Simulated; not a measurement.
KF (rock salt, Fm-3m) at seven volumes, DFT-LDA with PAW potentials, scaled uniformly. One row is withheld.

| V (Å³/atom) | P (GPa) | gap on the k-mesh (eV) |
|---|---|---|
| 15.648 | 5.22 | 6.93 |
| 16.163 | 3.16 | 6.74 |
| 16.679 | 1.44 | 6.55 |
| 17.195 | 0.00 | 6.37 |
| 17.711 | ? | ? |
| 18.227 | -2.20 | 6.04 |
| 18.743 | -3.04 | 5.90 |

Task: Fit the shown pressures and predict the withheld one.

Result: P = (3/2)B₀(x^(7/2) − x^(5/2))[1 + (3/4)(B′ − 4)(x − 1)] with x = (V₀/V)^(2/3). Least squares on the six rows gives V₀ = 17.196 Å³/atom, B₀ = 43.7 GPa, B′ = 4.99. At V = 17.711, x = 0.9805 and P = -1.20 GPa. The run itself gave -1.20 GPa.

Task: Do the same for the gap.

Result: A parabola in y = ln(V/V₀) gives E_g = 6.37 + (-5.7)y + (2)y² eV; at y = 0.0295 that is 6.20 eV. The run gave 6.20 eV.

The LDA relaxation kept the symmetry of its start; phonons on a q-mesh show no instability.

Potentials: the later of the program's two PAW sets.
